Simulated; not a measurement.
CsPbCl3 (cubic perovskite), relaxed and computed with several functionals (plane waves, PAW).

| functional | a (Å) | gap (eV) | B₀ by P(V) fit (GPa) |
|---|---|---|---|
| r²SCAN | 5.671 | 2.45 | 24.8 |
| PBE | 5.733 | 2.21 | 21.8 |
| HSE06 | 5.706 | 2.86 | 23.2 |
| PBEsol | 5.616 | 1.83 | 24.9 |
| LDA | 5.517 | 1.52 | 29.4 |

Not the usual ambient phase: CsPbCl3, cubic perovskite. The static cubic cell is unstable with LDA. This is no peculiarity of LDA: the cubic phase is a high-temperature one, and its octahedra tend to tilt on cooling. All cells were relaxed under the symmetry of their starts (and spin orders); stability against distortions was not tested with every functional, so no row here shows a stable cubic cell. Spin–orbit coupling is left out wherever it is not named.

Potentials: the later of the program's two PAW sets.

The program is a plane-wave DFT code.
